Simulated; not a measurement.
A run. Input:

Input:
```yaml
crystal:
  lattice:
    - [-2.9315019007, 2.9315019007, 1.5516175068]
    - [2.9315019007, -2.9315019007, 1.5516175068]
    - [2.9315019007, 2.9315019007, -1.5516175068]
  atoms:
    - { symbol: Hg, position: [0.75, 0.25, 0.5] }
    - { symbol: Hg, position: [0.0, 0.0, 0.0] }
kpoints:
  mp_grid: { grid: [15, 15, 15] }
hamiltonian:
  xc: r2scan
  pseudopotentials: { kind: paw }
scf:
  occupations: { method: gaussian, width: 0.1 }
relax:
  f_tol: 0.01
  max_steps: 60
  cell: { stress_tol: 0.008 }
output: { eigenvalues: true }
```

Output (shortened):

```
Pseudopotential: Hg, paw, valence charge 20
Functional definition: r2SCAN
Crystal: 2 atoms, lattice volume = 53.337 Å³
Basis set: ecut = 500 eV, 1333 PW (Γ), exchange–correlation on 144×144×144 points (64 copies of the dense FFT grid, shifted against one another)
Bands: 24, of which v1, the nominal top of the filled ones, is band 20 counted from 1 (19 counted from 0)
Symmetry: 16 space group operations
Space group: I41/amd (ITA 141), of the structure as read, at distance tolerance 3.8e-5 Å
k-points: 288 of 3375
SCF 1 converged in 6 iterations: F = -27655.652928 eV  dr2 = 4.11e-8
relax step   1: F+E_penalty+E_count = -27655.65292798 eV  Δ(F+E_penalty+E_count) = +0.000e0 eV  max|allowed force component| = 3.253e-18 eV/Å  Δτ_max = 0.0000 Å  P = +0.155 GPa  Ω = 53.337 Å³  (6 SCF iters, dr2 threshold 1.00e-7 eV, accepted)
Crystal: 2 atoms, lattice volume = 53.552 Å³
Basis set: ecut = 500 eV, 1357 PW (Γ), exchange–correlation on 144×144×144 points (64 copies of the dense FFT grid, shifted against one another)
SCF 2 converged in 5 iterations: F = -27655.652977 eV  dr2 = 2.31e-9
relax step   2: F+E_penalty+E_count = -27655.65297732 eV  Δ(F+E_penalty+E_count) = -4.935e-5 eV  max|allowed force component| = 1.735e-18 eV/Å  Δτ_max = 0.0000 Å  P = +0.041 GPa  Ω = 53.552 Å³  energy of the carried Pulay correction = -8.251e-5 eV  (5 SCF …
Crystal: 2 atoms, lattice volume = 53.632 Å³
SCF 3 converged in 5 iterations: F = -27655.652960 eV  dr2 = 2.05e-9
relax step   3: F+E_penalty+E_count = -27655.65295985 eV  Δ(F+E_penalty+E_count) = +1.747e-5 eV  max|allowed force component| = 8.674e-19 eV/Å  Δτ_max = 0.0000 Å  P = +0.001 GPa  Ω = 53.632 Å³  energy of the carried Pulay correction = -1.131e-4 eV  (5 SCF …
Crystal: 2 atoms, lattice volume = 53.641 Å³
SCF 4 converged in 5 iterations: F = -27655.652958 eV  dr2 = 2.33e-10
relax step   4: F+E_penalty+E_count = -27655.65295828 eV  Δ(F+E_penalty+E_count) = +1.572e-6 eV  max|allowed force component| = 1.735e-18 eV/Å  Δτ_max = 0.0000 Å  P = -0.003 GPa  Ω = 53.641 Å³  energy of the carried Pulay correction = -1.164e-4 eV  (5 SCF …
Crystal: 2 atoms, lattice volume = 53.637 Å³
SCF 5 converged in 6 iterations: F = -27655.652961 eV  dr2 = 9.56e-11
relax step   5: F+E_penalty+E_count = -27655.65296100 eV  Δ(F+E_penalty+E_count) = -2.718e-6 eV  max|allowed force component| = 8.674e-19 eV/Å  Δτ_max = 0.0000 Å  P = +0.000 GPa  Ω = 53.637 Å³  energy of the carried Pulay correction = -1.148e-4 eV  (6 SCF …
Crystal: 2 atoms, lattice volume = 53.637 Å³
SCF 6 converged in 7 iterations: F = -27655.653076 eV  dr2 = 1.03e-13
relax step   6: F+E_penalty+E_count = -27655.65307581 eV  Δ(F+E_penalty+E_count) = -1.148e-4 eV  max|allowed force component| = 8.674e-19 eV/Å  Δτ_max = 0.0000 Å  P = +0.002 GPa  Ω = 53.637 Å³  stress off target by 3.60e-3 GPa  SCF on the basis re-selected at …
SCF converged after 7 iterations
Free energy (F): -27655.653076 eV
Harris-Foulkes:  -27655.653076 eV  (|F-HF|=1.46e-11)
Internal energy: -27655.650607 eV  (E = F + TS)
E sigma→0 (E₀):  -27655.651841 eV
Entropy (-TS):   -0.002469 eV (-1.235 meV/atom)
Fermi energy:    12.568880 eV
--- Per-component energies (eV) ---
  E_band       = -905.785012
  E_kinetic    = 1209.675004
  E_local      = -5506.392330  (includes V_loc(G=0)·N_el)
  E_nonlocal   = 147.645977
  E_hartree    = 2353.858336
  E_xc         = -416.760548
  E_vxc        = -580.374920  (∫ρ·V_xc dr)
  E_paw        = -19944.126841  (= ΣΔE_a)
  E_vpaw       = -924.483087  (= ΣTr[D̂ρ^β])
  E_aug_tail   = 0.000771  (compensation charges beyond the density's cutoff)
  E_vtau       = 40.426902  (kinetic-family band-sum trace: ∫τ·v_τ [+ j·A + Jᵃ·Aᵃ] dr)
  E_ewald      = -5499.253120
  E_core_change = -0.297855  (= ΣΔE_core)
  E_smearing   = -0.002469  (= −TS)
  E_closure    =  0.000000  (closes the sum)
  Σ components = -27655.653076   (vs F -27655.653076, Δ=0.00e0)
--- Forces (eV/Å), atoms counted from 1 ---
  atom   1  Hg     0.00000000     0.00000000     0.00000000
  atom   2  Hg     0.00000000     0.00000000     0.00000000
  max |Σ_I F_I| component: 1.73e-18 eV/Å
--- Stress (GPa, compression-positive) ---
        0.000486       0.000000       0.000000
        0.000000       0.000486       0.000000
        0.000000       0.000000       0.003600
  P = ⅓ Tr σ = 0.0015 GPa (0.015 kbar)
--- Band table (eV; the first three rows and the last of 288) ---
  k-point 0: bands = ["-104.7246", "-104.7221", "-52.5705", "-52.5705", "-52.5359", "-52.5350", "-52.5318", "-52.5318", "3.9472", "4.3518", "4.4820", "4.5849", "4.6825", "5.7959", "5.7959", "5.8218", "5.8218", "6.1985", "6.6412", "13.5784", "14.4438", …
  k-point 1: bands = ["-104.7246", "-104.7222", "-52.5701", "-52.5701", "-52.5365", "-52.5349", "-52.5322", "-52.5316", "3.9913", "4.3657", "4.5006", "4.5809", "4.6796", "5.7885", "5.8000", "5.8269", "5.8274", "6.1856", "6.6120", "12.8753", "14.5274", …
  k-point 2: bands = ["-104.7245", "-104.7222", "-52.5691", "-52.5688", "-52.5380", "-52.5347", "-52.5335", "-52.5314", "4.1199", "4.4075", "4.5523", "4.5730", "4.6749", "5.7639", "5.8111", "5.8399", "5.8437", "6.1492", "6.5320", "11.8543", "14.7726", …
  k-point 287: bands = ["-104.7234", "-104.7234", "-52.5741", "-52.5737", "-52.5356", "-52.5354", "-52.5288", "-52.5286", "4.4874", "4.4996", "4.6721", "4.6820", "5.5647", "5.5867", "5.8339", "5.8346", "5.8645", "5.8696", "9.3168", "9.6601", "10.9976", …
--- Relaxed structure (5 steps of the walk, 5 accepted, 1 SCFs on fresh bases) ---
  F+E_penalty+E_count = -27655.65307581 eV   max|allowed force component| = 8.674e-19 eV/Å   (the final SCF, on the basis selected at the relaxed cell)
  cell:  # Å, volume = 53.6372 Å³
    - [-2.9354930382987914, 2.9354930382987914, 1.5561224341075175]
    - [2.9354930382987914, -2.9354930382987914, 1.5561224341075175]
    - [2.9354930382987914, 2.9354930382987914, -1.5561224341075175]
  atoms:
    - { symbol: Hg, position: [0.75, 0.24999999999999997, 0.49999999999999994] }
    - { symbol: Hg, position: [0.0, 0.0, 0.0] }
```

Cost: very roughly 3 core-minutes on shared cores.

Space group I4_1/amd (β-Sn type). The workflow started from a Materials Project entry (that database holds measured and hypothetical structures alike); the Crystallography Open Database copy checked does not list it. It is not the usual solid phase (space group No. 166). The r²SCAN relaxation kept the symmetry of its start; its stability against distortions is not shown here. The substance is a gas or liquid at ambient conditions. Scalar-relativistic: spin–orbit coupling is off unless named, which matters more the heavier the elements.

Potentials: the later of the program's two PAW sets.

The program is a plane-wave DFT code.
